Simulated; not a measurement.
In r²SCAN in a plane-wave PAW code, BaSn2 in the trigonal phase (P-3m1; Ba on 1b, Sn on 2d) relaxes to a = 4.709 Å, c = 5.613 Å. Its formation energy from the elements is -0.70 eV/atom, with no fitted shifts.

Electronic character: no gap, with almost no states at the Fermi level (zero-gap or semimetallic).

The workflow started from a Materials Project entry (that database holds measured and hypothetical structures alike); the Crystallography Open Database files this formula in space group No. 164, but the cells were not matched. Whether it is the stable phase at ambient conditions was not checked. The cell was relaxed with r²SCAN under the symmetry of its start; whether a distortion lowers the energy is not shown. Axis ratios of metals converge slowly with the k-mesh, so a and c are less sure than the volume. The references are the lowest solids computed at this level, not always the standard phases. Spin–orbit coupling is left out wherever it is not named.

Potentials: the later of the program's two PAW sets.
